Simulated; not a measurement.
Values for one crystal, relaxed and computed with plane-wave PAW PBE; other levels are named.

Volume per atom: 24.36 Å³
Electronic character: metallic (no gap)
Pressure derivative B′: 4.8
Density of states at the Fermi level: 0.56 states/eV per atom (mean over ±0.08 eV)
Formation energy from the elements (no fitted shifts): 0.046 eV/atom
Bulk modulus (Birch–Murnaghan fit): 54.8 GPa
Gap with spin–orbit coupling: none (metallic)

Task: Which of these materials gives this?
A. Ba2BiSb2, Immm (Bi on 2a, Ba on 4j, Sb on 4h)
B. CdTe, rock salt
C. GaSb, rock salt
D. HfC, rock salt

Result: C, GaSb, rock salt

Space group Fm-3m (rock salt). The start of the workflow was typed in or built on a structure type; neither database checked (COD, Materials Project) lists it. It is not the phase usual at ambient conditions (space group No. 216). The cell was relaxed with PBE under the symmetry of its start; whether a distortion lowers the energy is not shown. The volume moved by 17 % from the start of the relaxation. The references are the lowest solids computed at this level, not always the standard phases. Spin–orbit coupling is left out wherever it is not named.

Potentials: the later of the program's two PAW sets.
